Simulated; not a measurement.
LaNbO4 (space group I4_1/a)

```xyz
12
Lattice="-2.6635 2.6635 5.6575 2.6635 -2.6635 5.6575 2.6635 2.6635 -5.6575" Properties=species:S:1:pos:R:3 pbc="T T T"
La     0.0000     0.0000     0.0000
La     0.0000     2.6635     2.8288
Nb     0.0000     0.0000     5.6575
Nb     2.6635     0.0000     2.8288
O      0.9001     1.2809     4.6535
O      1.3826     0.9001     1.8248
O      1.7634     1.3826    -1.0040
O      1.2809     1.7634     7.4823
O      1.7634    -1.2809     3.8328
O      1.2809    -0.9001     6.6615
O      0.9001     3.9443    -1.8248
O      1.3826     3.5636     1.0040
```

The atoms are displaced by Q × the pattern below (from a DFPT mode at Γ, largest move 1; Q in Å), at fixed cell.

| atom | x | y | z |
|---|---|---|---|
| O5 | 0.521 | -0.766 | -0.377 |
| O6 | -0.766 | -0.521 | 0.377 |
| O7 | -0.521 | 0.766 | -0.377 |
| O8 | 0.766 | 0.521 | 0.377 |
| O9 | 0.521 | -0.766 | -0.377 |
| O10 | -0.766 | -0.521 | 0.377 |
| O11 | -0.521 | 0.766 | -0.377 |
| O12 | 0.766 | 0.521 | 0.377 |

Atoms not listed stay in place.

Level of theory: LDA (plane waves to 420 eV, PAW, scalar-relativistic). k mesh 7×7×7 (Γ-centred), Fermi-Dirac smearing 0.05 eV. E stands for the smeared free energy. LaNbO4 is run without spin polarisation. LaNbO4 was relaxed with its symmetry unable to fall. This is one of several known forms of LaNbO4; the measured ambient cells at hand have space group No. 15. The zero of ΔE is the undisplaced structure.

| Q (Å) | ΔE (meV/cell) |
|---|---|
| -0.180 | 455 |
| -0.120 | 202 |
| -0.060 | 50 |
| 0.000 | 0 |
| 0.060 | 50 |
| 0.120 | 202 |
| 0.180 | 455 |

Question: Which DFPT wavenumber at Γ belongs to this mode?
(A) 244 cm⁻¹
(B) 797 cm⁻¹
(C) 152 cm⁻¹
(D) 395 cm⁻¹

Answer: A, 244 cm⁻¹. The curvature of the scan gives 244 cm⁻¹

(A displaced cell: forces are minus the slopes of the energy, force constants its curvatures, and phonons follow from these.)
